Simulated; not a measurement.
YSiNO2:
```
YSiNO2
1.0
    3.57481     0.00000     0.00000
    0.00000     3.57481     0.00000
    0.00000     0.00000     3.68476
Y Si N O
1 1 1 2
Direct
  0.00000   0.00000   0.50000
  0.50000   0.50000   0.00000
  0.50000   0.50000   0.50000
  0.50000   0.00000   0.00000
  0.00000   0.50000   0.00000
```

Relaxed with PBEsol.

Question: Decompose the optical modes at the zone centre into irreducible representations, and say which are infrared and Raman allowed.

Answer: Point group 4/mmm: Γ_opt = 3A2u + B2u + 4Eu. Infrared: A2u, Eu. Raman: none.

Question: Assign frequencies (DFPT, plane-wave PAW PBEsol; without the LO–TO term).

Answer: Eu 97, A2u 139, Eu 285, B2u 296, A2u 384, Eu 429, Eu 725, A2u 813 cm⁻¹.

Subscripts of B labels follow the axes of the standard setting.

Space group P4/mmm. The start of the workflow was typed in or built on a structure type; neither database checked (COD, Materials Project) lists it. COD files the formula under space group No. 15, 63, so this cell is another polymorph or a model. Whether it is the stable phase at ambient conditions was not checked. Symmetry was held in the PBEsol relaxation. At this level the phase is dynamically unstable (imaginary phonons). No spin polarisation was allowed.

Potentials: the earlier of the program's two PAW sets. The files were generated under PBE; for other functionals the program regenerates the frozen cores, and for LDA and PBEsol the local potential too.
